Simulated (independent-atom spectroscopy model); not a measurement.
**X-ray reflectivity of TiN / MgO**

Model calculation of the specular X-ray reflectivity by Parratt recursion with Névot-Croce roughness and Henke factors; no beam divergence or background; θ is the grazing angle of incidence, not 2θ. Photon energy 6930.3 eV; layers from the top.

```csv
layer,density (g/cm³),thickness (nm),roughness of its top (nm)
TiN,4.67,6.15,0.31
MgO,3.58,substrate,0.38
```

(θ (°), log₁₀ R): (0.100, -0.02), (0.150, -0.03), (0.200, -0.05), (0.250, -0.07), (0.300, -0.11), (0.350, -0.65), (0.400, -0.97), (0.450, -1.20), (0.500, -1.41), (0.550, -1.61), (0.600, -1.81), (0.650, -2.01), (0.700, -2.21), (0.750, -2.42), (0.800, -2.62), (0.850, -2.81), (0.900, -2.97), (0.950, -3.09), (1.000, -3.17), (1.050, -3.21), (1.100, -3.24), (1.150, -3.26), (1.200, -3.30), (1.250, -3.34), (1.300, -3.40), (1.350, -3.47), (1.400, -3.56), (1.450, -3.66), (1.500, -3.77), (1.550, -3.90), (1.600, -4.02), (1.650, -4.14), (1.700, -4.24), (1.750, -4.32), (1.800, -4.36), (1.850, -4.37), (1.900, -4.38), (1.950, -4.38), (2.000, -4.39), (2.050, -4.41), (2.100, -4.44), (2.150, -4.49), (2.200, -4.55), (2.250, -4.62), (2.300, -4.71), (2.350, -4.81), (2.400, -4.91), (2.450, -5.01), (2.500, -5.10), (2.550, -5.17)

The reflectivity stays below one half from 0.35° on. Away from its ends the grid shows no minima deeper than 0.02 in log₁₀ R, and log₁₀ R is -5.2 at 2.55°.
